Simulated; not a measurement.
# CuF2: relaxation

The command:

```bash
dft run input.yaml --threads 2 --pin off --max-ram 4096MiB --backend cpu --events-out ev --progress --plain --runs-dir out
```

Input:

```yaml
crystal:
  lattice:
    - [4.80297105, 0.0, 0.0]
    - [0.0, 4.80297105, 0.0]
    - [0.0, 0.0, 3.15724107]
  atoms:
    - { symbol: Cu, position: [0.0, 0.0, 0.0], spin: 1.0 }
    - { symbol: Cu, position: [0.5, 0.5, 0.5], spin: -1.0 }
    - { symbol: F, position: [0.304, 0.304, 0.0] }
    - { symbol: F, position: [0.696, 0.696, 0.0] }
    - { symbol: F, position: [0.804, 0.196, 0.5] }
    - { symbol: F, position: [0.196, 0.804, 0.5] }
kpoints:
  mp_grid: { grid: [5, 5, 7], shift: [0, 0, 0] }
magnetization:
  spin_polarized: true
scf:
  occupations: { method: gaussian, width: 0.0126 }
  lower_state_search: "off"
hamiltonian:
  pseudopotentials: { kind: paw }
  xc: r2scan
  hubbard:
    projectors: all-electron-ortho-atomic
    sites: [{ species: Cu, l: d, u_eff: 6.62 }]
basis:
  ecutwfc: 500
  fft_grid_basis: typed
relax:
  max_steps: 40
  cell: { p_target: 5.0 }
output:
  forces: true
  stress: true
  eigenvalues: true
  bader: true
  populations: true
  elf: true
  write_potential: true
  volumetric_format: npy
  dos:
    e_range: [-12, 8]
    de: 0.05
    projected: { site_lists: { Cu: [Cu], F: [F] } }
checkpoint:
  read: saved_state
```

Origin of the cell: a known structure type with other elements, at an estimated volume, so it need not be a known compound.

The saved state is a converged single point of the same cell, with its larger moments on Cu1 up, Cu2 down.

Steps («new basis» is an SCF on plane waves selected anew at the same cell):

```
step  ΔH (meV/atom)  max force component (eV/Å)  P (GPa)  volume (Å³)  SCF iterations   step was
   1            0.0                       0.580    -7.32        72.83              10   accepted
   2          -69.5                       0.562    -1.42        68.21              13   accepted
   3          -98.8                       0.411    11.43        62.62              11   accepted
   4         -108.8                       0.098     3.82        65.27              11   accepted
   5         -110.2                       0.005     5.04        64.75               9   accepted
   6         -110.2                       0.005     5.05        64.74               7   accepted
   7         -110.2                       0.000     5.00        64.75               7   accepted
   8         -108.4                       0.001     5.02        64.75              11  new basis
```

Before:

Space group P4_2/mnm (No. 136); the run's cell has a = 4.803 Å, b = 4.803 Å, c = 3.157 Å, α = 90.00°, β = 90.00°, γ = 90.00°. Shortest distances: Cu–F 2.06 Å, F–F 2.66 Å, Cu–Cu 3.16 Å.

The relaxed structure.

Space group P4_2/mnm (No. 136); the run's cell has a = 4.470 Å, b = 4.470 Å, c = 3.241 Å, α = 90.00°, β = 90.00°, γ = 90.00°. Shortest distances: Cu–F 1.87 Å, F–F 2.58 Å, Cu–Cu 3.24 Å.

```yaml
crystal:
  lattice:
    - [4.46984, 0.00000, 0.00000]
    - [0.00000, 4.46984, 0.00000]
    - [0.00000, 0.00000, 3.24088]
  atoms:
    - { symbol: Cu, position: [0.00000, 0.00000, 0.00000] }
    - { symbol: Cu, position: [0.50000, 0.50000, 0.50000] }
    - { symbol: F, position: [0.29597, 0.29597, 0.00000] }
    - { symbol: F, position: [0.70403, 0.70403, 0.00000] }
    - { symbol: F, position: [0.79597, 0.20403, 0.50000] }
    - { symbol: F, position: [0.20403, 0.79597, 0.50000] }
```

```
Enthalpy lowered by                                     : 108.4 meV/atom
Volume change                                           : -11.10 %
Final pressure                                          : 5.02 GPa
Relaxation steps listed                                 : 8
Gap on the mesh                                         : 4.32 eV
Site moments at the end (small spheres, which read low) : Cu1 +0.8, Cu2 -0.8 μB
Total moment                                            : 0.00 μB
```

Caveats: the magnetic state was chosen at the start cell and may not be the lowest after relaxing; the relaxation held the start's symmetry, so the end may be a saddle point.

The run took 4.3 min on 2 threads of Intel(R) Xeon(R) Platinum 8259CL CPU @ 2.50GHz (Skylake/Cascade Lake), on a shared host, peak memory 0.81 GiB, from a saved density.
